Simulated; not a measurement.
# RaHg3 (BiF3-type structure)

The computed numbers are results of PBEsol, scalar-relativistic (no spin polarisation) in a plane-wave PAW code at 600 eV, 8×8×8 k-mesh, Gaussian smearing of 0.05 eV. The datasets are the program's generated set soft_2.

```
Ra Hg
1.0
     0.00000    3.90079    3.90079
     3.90079    0.00000    3.90079
     3.90079    3.90079    0.00000
Ra Hg
1 3
Direct
  0.00000 0.00000 0.00000
  0.50000 0.50000 0.50000
  0.25000 0.25000 0.25000
  0.75000 0.75000 0.75000
```

The cell came from substitution into a structure type; no database entry of this phase was matched, which doesn't show that none exists.

The cell above was scaled in volume, its shape and atoms being fixed by the lattice's symmetry. Energies are counted from the cell above.

```
V (Å³/atom)  ΔE (meV/atom)  P from the stress (GPa)
     28.491           5.13                     1.46
     29.084           1.20                     0.67
     29.678           0.00                    -0.01
     30.271           1.20                    -0.59
     30.865           4.41                    -1.09
```

Do the energies and the pressures agree? Compare −ΔE/ΔV between neighbouring points (1 meV/Å³ = 0.1602 GPa) with the mean of their pressures.

```json
{"interval (Å³/atom)": "28.49 to 29.08", "−ΔE/ΔV (GPa)": "1.1", "mean P (GPa)": "1.1"}
{"interval (Å³/atom)": "29.08 to 29.68", "−ΔE/ΔV (GPa)": "0.3", "mean P (GPa)": "0.3"}
{"interval (Å³/atom)": "29.68 to 30.27", "−ΔE/ΔV (GPa)": "-0.3", "mean P (GPa)": "-0.3"}
{"interval (Å³/atom)": "30.27 to 30.86", "−ΔE/ΔV (GPa)": "-0.9", "mean P (GPa)": "-0.8"}
```
They differ by 0.02 GPa at most.

What do the two routes give for V0, B0 and B0′?

A third-order Birch–Murnaghan fit of the energies: V0 = 29.66 Å³/atom, B0 = 32 GPa, B0′ = 6.7. A polynomial of P in ln V, with B = −dP/d ln V at P = 0: V0 = 29.67 Å³/atom, B0 = 32 GPa, B0′ = 6.5.

B0·V0 = 32.0 GPa × 29.66 Å³ = 5.93 eV/atom sets the scale: near the minimum ΔE ≈ ½ B0 V0 x², with x = V/V0 − 1, and a pressure of 0.3 GPa squeezes the volume by about 1 %. At the ends of the curve: x = −3.9 % predicts 4.6 meV/atom and the run gives 5.1; x = +4.1 % predicts 4.9 meV/atom and the run gives 4.4. The lopsidedness is anharmonic: atoms resist being pushed together more than being pulled apart.

For elements this heavy, spin–orbit coupling would shift levels and gaps; it isn't included here. The run is a metal.

Cost: 5 of the runs behind this (PBEsol single point; inputs of 4 atoms) took 9.7 to 38 s of wall time each (median 11 s), on 4 threads (processor not recorded). The program was a development build.
